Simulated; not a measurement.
zincblende-structured AcBi

The computed numbers are results of PBE, scalar-relativistic (no spin polarisation) in a plane-wave PAW code at 600 eV, 8×8×8 k-mesh, Gaussian smearing of 0.05 eV. The datasets are the program's generated set soft_2.

```
CELL_PARAMETERS angstrom
0.00000 3.82719 3.82719
3.82719 0.00000 3.82719
3.82719 3.82719 0.00000
ATOMIC_POSITIONS crystal
Ac 0.00000 0.00000 0.00000
Bi 0.25000 0.25000 0.25000
```

The cell came from substitution into a structure type; no database entry of this phase was matched, which doesn't show that none exists.

Elastic constants come from the stress of slightly strained cells with relaxed atoms, in GPa, Voigt order xx, yy, zz, yz, xz, xy in the Cartesian frame of the vectors above.

```
28.25 26.66 26.66  0.00  0.00  0.00
26.66 28.25 26.66  0.00  0.00  0.00
26.66 26.66 28.25  0.00  0.00  0.00
 0.00  0.00  0.00  2.73  0.00  0.00
 0.00  0.00  0.00  0.00  2.73  0.00
 0.00  0.00  0.00  0.00  0.00  2.73
```

Work out the Voigt, Reuss and Hill moduli.

Voigt: K = (C11 + C22 + C33 + 2(C12 + C13 + C23))/9 = 27 GPa, G = (C11 + C22 + C33 − C12 − C13 − C23 + 3(C44 + C55 + C66))/15 = 2.0 GPa. Reuss, from the compliances S = C⁻¹: K = 27 GPa, G = 1.4 GPa. Hill means: K = 27 GPa, G = 1.7 GPa.

And Young's modulus, Poisson's ratio, Pugh's ratio and the anisotropy?

E = 9KG/(3K + G) = 4.9 GPa, ν = (3K − 2G)/(6K + 2G) = 0.47, K/G = 16.28 (large because the crystal is close to a shear instability, so Pugh's rule says nothing here), universal anisotropy index 5G_V/G_R + K_V/K_R − 6 = 2.1. The eigenvalues of C are 1.6, 1.6, 2.7, 2.7, 2.7, 82 GPa, all positive, but the least is small beside K: G and all that follows from it hang on a small difference and are uncertain.

What sound velocities and Debye temperature follow for a polycrystal?

With a density of 6.457 g/cm³ (mean mass 218.0 u, 56.06 Å³/atom), K = 27.19 and G = 1.67 GPa from the unrounded constants, v_l = √((K + 4G/3)/ρ) = 2130 m/s and v_t = √(G/ρ) = 510 m/s. The mean [(1/v_l³ + 2/v_t³)/3]^(−1/3) is 580 m/s, and θ_D = (ħ/k_B)(6π²/V)^(1/3) v_m ≈ 45 K, with V the volume an atom. This is the low-temperature, elastic estimate.

The equation of state, an independent route, gives B0 = 27 GPa, against 27 GPa here.

It took of the order of 9 core-minutes on a shared host.

No spin–orbit coupling, a notable omission for heavy elements.
